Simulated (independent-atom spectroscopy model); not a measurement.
**X-ray fluorescence of DyMgIn**

Material: DyMgIn, density 6.632 g/cm³ (from a DFT-relaxed cell). Calculated with the Sherman equation for a thick sample under monochromatic light: primary fluorescence only, ideal detector. Only a fixed set of main lines is modelled (Kα, Kβ; from Sc Lℓ, Lη, Lα, Lβ1-4,6,15, Lγ1-3; from Gd Mα and Mβ, which are rough), and Siegbahn partners within 80 eV are merged at their weighted mean. Lines under 1 keV or 0.3 % are left out.

Input settings:

```yaml
task: "xrf"
elements: ["Dy", "Mg", "In"]
counts: [1, 1, 1]
density: 6.632   # g/cm^3
photon_energy: 22.163   # keV
incidence_angle: 90   # deg
take_off_angle: 30   # deg
```

Conditions: 22.163 keV photons, incidence 90°, take-off 30° from the surface.

```tsv
energy (keV)	assignment	relative intensity	depth (μm)
1.291	Dy Mα1,2	0.70	0.30
3.286	In Lα1,2	4.5	0.90
3.487	In Lβ1	2.1	1.0
3.559	In Lβ3,4	1.3	1.1
3.714	In Lβ2,15	0.67	1.2
5.743	Dy Lℓ	3.1	1.9
6.491	Dy Lα1,2	100.0	2.6
6.534	Dy Lη	1.7	2.7
7.204	Dy Lβ4	19.9	3.4
7.248	Dy Lβ1	83.0	3.4
7.370	Dy Lβ3	29.3	3.6
7.374	Dy Lβ6	1.4	3.6
7.636	Dy Lβ2,15	25.1	3.9
8.426	Dy Lγ1	12.9	3.0
8.737	Dy Lγ2,3	9.3	2.7
```

The depth is the 1/e sampling depth of each line in this geometry.

No peak is listed for Mg: its lines are not excited, lie outside the range or fall under the cut.
